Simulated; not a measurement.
## AlInSb₂ (P-4m2) at 2 levels of theory

One geometry, relaxed with PBE; plane waves with PAW potentials, scalar-relativistic. No spin polarisation. Gaps are the least over mesh and band path; pressure is positive in compression.

```xyz
4
Lattice="4.5383 0.0000 0.0000 0.0000 4.5383 0.0000 0.0000 0.0000 6.4308" Properties=species:S:1:pos:R:3 pbc="T T T"
Al    0.0000    0.0000    0.0000
In    2.2692    2.2692    3.2154
Sb    0.0000    2.2692    1.4944
Sb    2.2692    0.0000    4.9363
```

| level | cutoff (eV) | k mesh | gap (eV) | pressure (GPa) |
| --- | --- | --- | --- | --- |
| PBE | 420 | 8×8×6 | 0.27 | 0.0 |

What comes out on the same cell with LDA?

```tsv
level	cutoff (eV)	k mesh	gap (eV)	pressure (GPa)
LDA	420	8×8×6	0.07	-3.1
```

Spin-orbit coupling matters for the bands of heavy elements and is left out.

It was relaxed from a Materials Project cell.

Time and hardware: 3 of the runs behind this (inputs of 4 atoms) needed 74 to 75 s of wall time each, on one thread of Intel Xeon 6975P-C (Granite Rapids). The hosts were shared with other jobs. The program was a development build.
